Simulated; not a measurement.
Simulated powder pattern, Co Kα, λ = 1.79026 Å (kinematic, ideal powder, no thermal factors, no anomalous dispersion; the 30 strongest lines at most, above 1 %, up to 2θ = 90°):

```json
[
 {"2θ (°)": "35.92", "d (Å)": "2.903", "I/Imax (%)": "92"},
 {"2θ (°)": "51.71", "d (Å)": "2.053", "I/Imax (%)": "100"},
 {"2θ (°)": "64.56", "d (Å)": "1.676", "I/Imax (%)": "24"},
 {"2θ (°)": "76.15", "d (Å)": "1.451", "I/Imax (%)": "16"},
 {"2θ (°)": "87.18", "d (Å)": "1.298", "I/Imax (%)": "34"}
]
```

The pattern belongs to a structure relaxed with PBEsol in a plane-wave PAW code.

Problem. Pick the material that matches.
(A) BAs, CsCl type
(B) AlNi, CsCl type
(C) B, diamond
(D) FeCo, CsCl type

Solution. A, BAs, CsCl type

Problem. Give the lattice parameters.

Solution. a = 2.903 Å.

Space group Pm-3m (CsCl type). The start of the workflow was typed in or built on a structure type; neither database checked (COD, Materials Project) lists it. It is not the phase usual at ambient conditions (space group No. 216). Symmetry was held in the PBEsol relaxation. At this level the phase is dynamically unstable (imaginary phonons). The volume moved by 26 % from the start of the relaxation. Its formation energy is positive at this level, so the cell may be metastable or incomplete.

Potentials: the earlier of the program's two PAW sets. The files were generated under PBE; for other functionals the program regenerates the frozen cores, and for LDA and PBEsol the local potential too.
